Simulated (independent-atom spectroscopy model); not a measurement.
Angle-resolved photoemission from 0.36 nm WS₂ on Al₂O₃

Model calculation of the angle-resolved photoelectron peak ratio of a uniform film on a substrate, with effective attenuation lengths from TPP-2M inelastic mean free paths (nominal band gaps) corrected for elastic scattering by the single-scattering albedo, Dirac-Hartree-Slater cross sections, magic-angle geometry in the dipole approximation. Angles are from the surface normal. Film WS₂ (7.27 g/cm³) on Al₂O₃ (3.95 g/cm³), photon energy 9251.7 eV, peaks W 3p3/2 (film) and Al 1s (substrate).

Attenuation lengths: 8.06 nm for the film peak in the film, 8.80 nm for the substrate peak in the film and 12.7 nm in the substrate.

The ratio is R = R∞·[1 − exp(−d/(L_f cos θ))]/exp(−d/(L_s cos θ)), with L_f and L_s the first two lengths and R∞ = 1.563 the ratio of the bulk signals, which holds the third.

```tsv
emission angle (°)	film/substrate ratio
0	0.0711
10	0.0722
20	0.0758
30	0.0823
40	0.0934
45	0.101
50	0.112
55	0.126
```
